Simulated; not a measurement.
A run. Input:

Input:
```yaml
crystal:
  lattice:
    - [2.6942771581, 0.0, 0.0]
    - [-1.347138579, 2.3333124637, 0.0]
    - [0.0, 0.0, 4.5206263249]
  atoms:
    - { symbol: Pd, position: [0.6666666667, 0.3333333333, 0.75] }
    - { symbol: Pd, position: [0.3333333333, 0.6666666667, 0.25] }
kpoints:
  mp_grid: { grid: [17, 17, 9] }
  band_path:
    path:
      - [[0.0, 0.0, 0.0], [0.5, 0.0, 0.0], [0.3333333333, 0.3333333333, 0.0], [0.0, 0.0, 0.0], [0.0, 0.0, 0.5], [0.5, 0.0, 0.5], [0.3333333333, 0.3333333333, 0.5], [0.0, 0.0, 0.5]]  # Γ-M-K-Γ-A-L-H-A
      - [[0.5, 0.0, 0.5], [0.5, 0.0, 0.0]]  # L-M
      - [[0.3333333333, 0.3333333333, 0.5], [0.3333333333, 0.3333333333, 0.0]]  # H-K
    npoints: 12
basis: { xc_grid: 2 }
hamiltonian:
  xc: lda
  pseudopotentials: { kind: paw }
scf:
  n_extra_bands: 8
  convergence: { dr2_threshold: 0.0000000001 }
  occupations: { method: gaussian, width: 0.1 }
checkpoint: { write: metal.run }
output:
  forces: true
  stress: true
  eigenvalues: true
  cutoff_correction: 700 eV
  dos:
    e_range: [-15.0, 12.0]
    de: 0.05
    nscf_kmesh: { grid: [26, 26, 14] }
    projected: { site_lists: { cell: [Pd] } }
```

Output (shortened):

```
Pseudopotential: Pd, paw, valence charge 18
Functional definition: SPW92
Crystal: 2 atoms, lattice volume = 28.419 Å³
Basis set: ecut = 420 eV, 549 PW (Γ), exchange–correlation on 40×40×64 points (8 copies of the dense FFT grid, shifted against one another)
Bands: 26, of which v1, the nominal top of the filled ones, is band 18 counted from 1 (17 counted from 0)
Symmetry: 24 space group operations
Space group: P63/mmc (ITA 194), of the structure as read, at distance tolerance 3.1e-5 Å
k-points: 165 of 2601
SCF iter   1: F=—  HF=-13689.111490 eV  |F-HF|=—  |Δ(HF+E_count)|=         —  Δρ=1.37e-2  dr2=3.48e-2  ethr=1.77e-3  ⟨swp⟩=5.1  Hψ=19562  notcnv=0  defer=106
preconditioner: auto → Kerker (q_TF=auto, 2.838 Å⁻¹)
SCF iter   2: F=—  HF=-13689.103395 eV  |F-HF|=—  |Δ(HF+E_count)|=   8.09e-3  Δρ=5.64e-3  dr2=5.74e-3  ethr=9.68e-5  ⟨swp⟩=1.0  Hψ=5610  notcnv=0  defer=118
SCF iter   3: F=—  HF=-13689.101748 eV  |F-HF|=—  |Δ(HF+E_count)|=   1.65e-3  Δρ=9.12e-4  dr2=1.24e-4  ethr=1.59e-5  ⟨swp⟩=2.3  Hψ=5163  notcnv=0  defer=118
SCF iter   4: F=—  HF=-13689.101718 eV  |F-HF|=—  |Δ(HF+E_count)|=   3.02e-5  Δρ=1.37e-4  dr2=2.38e-6  ethr=3.45e-7  ⟨swp⟩=2.2  Hψ=5110  notcnv=0  defer=118
SCF iter   5: F=—  HF=-13689.101719 eV  |F-HF|=—  |Δ(HF+E_count)|=   9.47e-7  Δρ=3.52e-5  dr2=2.45e-7  ethr=6.60e-9  ⟨swp⟩=2.3  Hψ=6796  notcnv=0  defer=118
SCF iter   6: F=—  HF=-13689.101719 eV  |F-HF|=—  |Δ(HF+E_count)|=   1.04e-8  Δρ=8.90e-6  dr2=1.55e-8  ethr=6.80e-10  ⟨swp⟩=1.0  Hψ=3893  notcnv=0  defer=118
SCF iter   7: F=—  HF=-13689.101719 eV  |F-HF|=—  |Δ(HF+E_count)|=   2.78e-9  Δρ=1.28e-6  dr2=4.01e-10  ethr=4.30e-11  ⟨swp⟩=2.6  Hψ=6283  notcnv=0  defer=118
SCF iter   8: F=-13689.101719 eV  HF=-13689.101719 eV  |F-HF|=1.82e-12  |Δ(HF+E_count)|=  8.19e-11  Δρ=2.60e-7  dr2=1.28e-11  ethr=1.00e-12  ⟨swp⟩=7.7  Hψ=16464  notcnv=0
SCF 1 converged in 8 iterations: F = -13689.101719 eV  dr2 = 1.28e-11
NSCF: frozen V_eff on 111 k-points
NSCF: frozen V_eff on 560 k-points
SCF converged after 8 iterations
Free energy (F): -13689.101719 eV
Harris-Foulkes:  -13689.101719 eV  (|F-HF|=1.82e-12)
Internal energy: -13689.076285 eV  (E = F + TS)
E sigma→0 (E₀):  -13689.089002 eV
Entropy (-TS):   -0.025433 eV (-12.717 meV/atom)
Estimated correction to a cutoff of 700 eV: -0.003551 eV
Fermi energy:    20.483952 eV
--- Per-component energies (eV) ---
  E_band       = -252.390355
  E_kinetic    = 1028.682739
  E_local      = -3401.445794  (includes V_loc(G=0)·N_el)
  E_nonlocal   = 445.693172
  E_hartree    = 1381.068639
  E_xc         = -336.269686
  E_vxc        = -423.853912  (∫ρ·V_xc dr)
  E_paw        = -7245.491288  (= ΣΔE_a)
  E_vpaw       = -663.604154  (= ΣTr[D̂ρ^β])
  E_aug_tail   = 0.000442  (compensation charges beyond the density's cutoff)
  E_ewald      = -5562.675976
  E_core_change = 1.361468  (= ΣΔE_core)
  E_smearing   = -0.025433  (= −TS)
  E_closure    = 0.000000  (closes the sum)
  Σ components = -13689.101719   (vs F -13689.101719, Δ=0.00e0)
  [band-id]    e_kinetic+e_local+e_nonlocal+2·e_hartree+e_vxc+e_vpaw+e_augmentation_tail = -252.390229   (vs E_band -252.390355, Δ=1.26e-4)
--- Forces (eV/Å), atoms counted from 1 ---
  atom   1  Pd     0.00000000     0.00000000     0.00000000
  atom   2  Pd     0.00000000     0.00000000     0.00000000
  max |Σ_I F_I| component: 1.39e-17 eV/Å
--- Stress (GPa, compression-positive) ---
        0.001903       0.000000       0.000000
        0.000000       0.001903       0.000000
        0.000000       0.000000      -0.009986
  P = ⅓ Tr σ = -0.0021 GPa (-0.021 kbar)
--- Band table (eV; the first three rows and the last of 165) ---
  k-point 0: bands = ["-63.6131", "-63.5553", "-29.5368", "-29.2135", "-29.2135", "-29.1558", "-29.1558", "-29.0944", "12.9176", "14.7991", "17.2637", "17.5319", "17.5319", "17.9030", "17.9030", "18.7325", "18.7325", "20.2407", "20.2407", "21.0907", …
  k-point 1: bands = ["-63.6114", "-63.5570", "-29.5237", "-29.2118", "-29.2118", "-29.1575", "-29.1575", "-29.1081", "13.0289", "14.8188", "17.2328", "17.5063", "17.5063", "17.8675", "17.8675", "18.8181", "18.8181", "20.2254", "20.2254", "20.6068", …
  k-point 2: bands = ["-63.6064", "-63.5621", "-29.4860", "-29.2068", "-29.2068", "-29.1626", "-29.1626", "-29.1472", "13.3498", "14.8623", "17.1573", "17.4598", "17.4598", "17.7744", "17.7744", "19.0370", "19.0370", "19.5536", "20.1694", "20.1694", …
  k-point 164: bands = ["-63.5293", "-63.5286", "-29.5300", "-29.5257", "-29.4612", "-29.4424", "-29.2048", "-29.2003", "16.0026", "16.0912", "16.5403", "16.6482", "17.4165", "17.4922", "18.4728", "18.6581", "20.2698", "20.3349", "27.2462", "27.2824", …
```

Cost: roughly 40 core-seconds on shared cores.

Space group P6_3/mmc (hcp (Mg type)). The workflow started from a Materials Project entry (that database holds measured and hypothetical structures alike); the Crystallography Open Database copy checked does not list it. It is not the phase usual at ambient conditions (space group No. 225). The LDA relaxation kept the symmetry of its start; its stability against distortions is not shown here. No spin polarisation was allowed. Scalar-relativistic: spin–orbit coupling is off unless named, which matters more the heavier the elements.

Potentials: the later of the program's two PAW sets.

The program is a plane-wave DFT code.
